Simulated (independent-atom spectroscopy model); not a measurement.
Model calculation of the angle-resolved photoelectron peak ratio of a uniform film on a substrate, with effective attenuation lengths from TPP-2M inelastic mean free paths (nominal band gaps) corrected for elastic scattering by the single-scattering albedo, Dirac-Hartree-Slater cross sections, magic-angle geometry in the dipole approximation. Angles are from the surface normal. Film NbN (8.19 g/cm³) on MgO (3.58 g/cm³), photon energy 1486.7 eV, peaks Nb 3p3/2 (film) and Mg 1s (substrate).

Attenuation lengths: 1.47 nm for the film peak in the film, 0.398 nm for the substrate peak in the film and 0.545 nm in the substrate.

Problem. The model is R = R∞·[1 − exp(−d/(L_f cos θ))]/exp(−d/(L_s cos θ)), with L_f and L_s the lengths of the film and substrate peaks in the film, and R∞ = 1.130 the ratio of the two bulk signals. How thick is the film?

```csv
emission angle (°),film/substrate ratio
0,96.7
10,105
20,135
30,216
```

Solution. d = 1.9 nm. At normal emission 1 − exp(−d/L_f) = 0.726 and exp(−d/L_s) = 0.00849, which gives R ≈ 96.7.
